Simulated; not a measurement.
## How the vibrations of NbCd₃ change with volume

All numbers below come from an electronic-structure code, DFT PBE, scalar-relativistic, plane waves, PAW. Cutoff 420 eV, 10×10×10 k-points (Γ-centred), Fermi-Dirac smearing of 0.15 eV. No spin polarisation. Phonons by linear response, acoustic sum rule imposed.

Equilibrium structure at this level:
```cif
data_structure
_symmetry_space_group_name_H-M 'Pm-3m'
_symmetry_Int_Tables_number 221
_cell_length_a 4.3102
_cell_length_b 4.3102
_cell_length_c 4.3102
_cell_angle_alpha 90.000
_cell_angle_beta 90.000
_cell_angle_gamma 90.000
_cell_volume 80.08
loop_
_atom_site_label
_atom_site_type_symbol
_atom_site_symmetry_multiplicity
_atom_site_Wyckoff_symbol
_atom_site_fract_x
_atom_site_fract_y
_atom_site_fract_z
_atom_site_occupancy
Nb1 Nb 1 a 0.00000 0.00000 0.00000 1
Cd1 Cd 3 c 0.00000 0.50000 0.50000 1
```

In a metal, frequencies depend on the k mesh and the smearing, soft modes most.

Cells at 0.98 and 1.02 times the equilibrium volume were relaxed in shape and atoms as far as symmetry leaves them free; γ = −d ln ν / d ln V, modes matched by rank.

(1) Give the optical frequencies at Γ (cm⁻¹) at the three volumes and the mode Grüneisen parameters.

(2) What pressures hold the two strained cells, and what bulk modulus follows?

Results:

(1)
```json
{"0.98 V": "105", "V": "101", "1.02 V": "96", "γ": "2.24", "degeneracy": "3"}
{"0.98 V": "126", "V": "122", "1.02 V": "119", "γ": "1.55", "degeneracy": "3"}
{"0.98 V": "184", "V": "176", "1.02 V": "168", "γ": "2.21", "degeneracy": "3"}
```

(2) 1.97 GPa at 0.98 V and -1.75 GPa at 1.02 V, so B = −dP/d ln V ≈ 93 GPa.

Wall time of the runs, where recorded: PBE single point (2 runs, 4 atoms), 8.5 to 8.9 s each; PBE cell relaxation (4 atoms), 43 s; PBE phonon run (3 runs), 4.9 to 5.4 min each. They ran on one thread of Arm Neoverse V1. Launch command: `dft run input.yaml --threads 1 --pin off --max-ram 3072MiB --backend cpu --events-out ev --progress --plain --runs-dir out`. Each time covers all that its run computed. The hosts were shared, so the times are rough. The program was a development build.
